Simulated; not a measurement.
## Relaxing a structure of ScF3

The start is a randomly generated symmetric cell of ScF3 (space group No. 75). The cell and all atomic positions are relaxed at zero pressure with PBEsol (plane waves to 420 eV, PAW, scalar-relativistic). The first steps use a coarse 6×6×3 k-mesh.

Input geometry:
```
ScF3
1.0
    4.16723     0.00000     0.00000
    0.00000     4.16723     0.00000
    0.00000     0.00000     8.76313
F Sc
6 2
Direct
  0.33475   0.90507   0.61487
  0.66525   0.09493   0.61487
  0.09493   0.33475   0.61487
  0.90507   0.66525   0.61487
  0.00000   0.50000   0.94143
  0.50000   0.00000   0.94143
  0.00000   0.50000   0.30992
  0.50000   0.00000   0.30992
```

Problem. Which atoms feel the largest initial force, and how large is it?

Solution. 1.48 eV/Å, on F5, F6 (atoms numbered as listed).

Problem. What symmetry does the relaxed structure have?

Solution. The space group goes from P4 (No. 75) to Pm-3m (No. 221); the end is ReO3 type, with 4 atoms in the primitive cell.

Problem. By how much does the energy per atom fall from start to end?

Solution. 4.14 eV/atom.

Problem. How does the volume per atom move from start to end?

Solution. -14.6 %, from 19.02 to 16.25 Å³/atom.

Problem. Is the relaxed structure metallic? Give its gap.

Solution. 6.26 eV, indirect (valence top at R, conduction bottom at Γ) (no spin-orbit coupling).

Final values are on a 8×8×8 k-mesh of the relaxed cell. No spin polarisation in the result.

The run could not lose the symmetry of its start.
